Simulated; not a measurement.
Input:

FeP4:
```
FeP4
1.0
    2.46830    -5.02476     0.00000
    2.46830     5.02476     0.00000
    0.00000     0.00000     5.43657
Fe P
2 8
Direct
  0.17518   0.82482   0.75000
  0.82482   0.17518   0.25000
  0.00337   0.63527   0.12979
  0.99663   0.36473   0.62979
  0.63527   0.00337   0.87021
  0.36473   0.99663   0.37021
  0.30608   0.26730   0.80062
  0.69392   0.73270   0.30062
  0.26730   0.30608   0.19938
  0.73270   0.69392   0.69938
```

This is the LDA-relaxed structure. Tensor components refer to the Cartesian frame of this cell.

Problem. All from plane-wave PAW LDA, unless another level is named. Estimate the smallest direct gap on the standard path.

Solution. 1.09 eV.

Problem. And the electron effective mass?

Solution. 0.35, 0.70, 1.2 mₑ (principal values).

Problem. What about the band gap?

Solution. 0.82 eV (indirect).

Problem. What about the weight of the conduction-edge state by species (Voronoi cells)?

Solution. P 53 %, Fe 47 %.

Problem. And the valence-band maximum?

Solution. at Y (k = 0.500, 0.500, 0.000).

Space group C222_1. The workflow started from a Materials Project entry (that database holds measured and hypothetical structures alike); the Crystallography Open Database files this formula in space group No. 20, but the cells were not matched. Its standing as an ambient phase is unchecked. The LDA relaxation kept the symmetry of its start; phonons on a q-mesh show no instability. No spin polarisation was allowed.

Potentials: the later of the program's two PAW sets.
